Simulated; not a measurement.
Values for one crystal, relaxed and computed with DFT-PBEsol with PAW potentials; other levels are named.

| Quantity | Result |
|---|---|
| Volume per atom | 17.52 Å³ |
| Electronic character | metallic (no gap) |
| Bulk modulus (Birch–Murnaghan fit) | 180 GPa |
| Poisson's ratio | 0.42 |
| Hill bulk and shear moduli | 181 and 31.9 GPa |
| Gap with spin–orbit coupling | none (metallic) |
| Young's modulus | 90.4 GPa |

**Question.** Pick the material that matches.
A. Mg, Fd-3m (Mg on 8a, Mg on 16d)
B. Nb, nearly bcc (W type)
C. Ti, diamond
D. Ir, diamond

**Answer.** B, Nb, nearly bcc (W type)

Space group R-3m (nearly bcc (W type)). The cell lies within 0.15 Å of space group Im-3m (bcc (W type)), so the lower symmetry may be a remainder of the relaxation. Symmetry was held in the PBEsol relaxation. No spin polarisation was allowed. As this level gives no gap, shear constants depend on the k-mesh and smearing (Fermi–Dirac, 0.1 eV here). On the denser mesh and wider smearing of the elastic run this cell carries a stress of 1.1 GPa. Spin–orbit coupling is left out wherever it is not named.

Potentials: the earlier of the program's two PAW sets. The files were generated under PBE; for other functionals the program regenerates the frozen cores, and for LDA and PBEsol the local potential too.
